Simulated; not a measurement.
CuCl:
Space group F-43m (No. 216); a = 5.3575 Å, b = 5.3575 Å, c = 5.3575 Å, α = 90.00°, β = 90.00°, γ = 90.00°

| atom | site | symmetry | x | y | z |
|---|---|---|---|---|---|
| Cu | 4a | -43m | 0.0000 | 0.0000 | 0.0000 |
| Cl | 4c | -43m | 0.2500 | 0.2500 | 0.2500 |
(The calculation used a cell of 2 atoms; values per cell refer to that cell.)

Relaxed with r²SCAN.

Task: Tabulate the valence density and the electron localisation function along the shortest Cu–Cl contact (2.32 Å), DFT-r²SCAN with PAW potentials.

Result: 

```csv
distance from Cu (Å),density (e/Å³),ELF
0.23,41.98,0.82
0.35,22.84,0.63
0.46,10.69,0.41
0.58,4.64,0.27
0.70,2.04,0.19
0.81,0.94,0.14
0.93,0.53,0.11
1.04,0.43,0.15
1.16,0.47,0.34
1.28,0.60,0.65
1.39,0.82,0.82
1.51,1.14,0.87
1.62,1.52,0.88
1.74,1.83,0.85
1.86,1.81,0.78
1.97,1.36,0.62
2.09,0.62,0.41
```

The density is the valence pseudo-density with augmentation charge, so density and ELF within about 1 Å of a nucleus are not all-electron values.

The cell was relaxed with r²SCAN under the symmetry of its start; phonons on a q-mesh show no instability. The run is not spin-polarised.

Potentials: the later of the program's two PAW sets.
